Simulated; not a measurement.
The relaxed structure here is a generated cell of GaAs: the first start was made by placing the elements on the sites of a structure type, and the end was not matched to a known phase here, so it may be hypothetical. Known forms of GaAs include space group No. 216.

A relaxed structure of GaAs. Space group R3m (No. 160), AFLOW prototype AB_hR6_160_b_b (B13, as in NiS). Calculation: PBE (plane waves to 420 eV, PAW, scalar-relativistic).

Space group R3m, hexagonal axes (No. 160); a = 11.330 Å, b = 11.330 Å, c = 3.518 Å, α = 90.00°, β = 90.00°, γ = 120.00°

```tsv
atom	site	symmetry	x	y	z
Ga	9b	.m	0.4609	0.2305	0.2439
As	9b	.m	0.2084	0.1042	0.3850
```
(The calculation used a cell of 6 atoms; values per cell refer to that cell.)

```yaml
volume_per_atom: 21.73 Å³
band_gap: no gap (metallic)
Density of states at the Fermi level: about 0.30 states/eV/atom (0.05 eV Fermi–Dirac broadening, 14×14×14 k-mesh)
shortest_distances: As–Ga 2.53 Å; Ga–Ga 3.50 Å; As–As 3.52 Å
k-mesh: 14×14×14
```

Band energies at high-symmetry points (eV from the Fermi level; labels of this space group; no spin-orbit coupling), from −5 eV up to 4.2 eV:

```json
[
 {"point": "Γ", "energies": "-4.99 -3.81 -1.09 -0.45 -0.45 -0.16 0.32 0.32 3.79 3.79"},
 {"point": "L", "energies": "-3.80 -3.63 -3.04 -3.00 -1.44 -0.78 -0.62 0.56 1.65 1.97 2.27 4.22"},
 {"point": "T", "energies": "-3.61 -3.16 -3.16 -2.36 -2.36 0.33 0.37 0.58 0.58 3.11 3.29 4.07 4.07"},
 {"point": "P0", "energies": "-3.45 -3.45 -3.43 -2.68 -2.68 -0.65 0.50 0.50 0.77 2.14 2.77 4.23 4.23"},
 {"point": "P2", "energies": "-3.45 -3.45 -3.43 -2.68 -2.68 -0.65 0.50 0.50 0.77 2.14 2.77 4.23 4.23"},
 {"point": "F", "energies": "-2.53 -2.38 -1.90 -0.68 0.43 0.67 0.88 1.69 2.43 3.71 4.06"}
]
```

No spin polarisation in the result.

The run could not lose the symmetry of its start: the end is stationary, and may be a saddle point rather than a minimum.
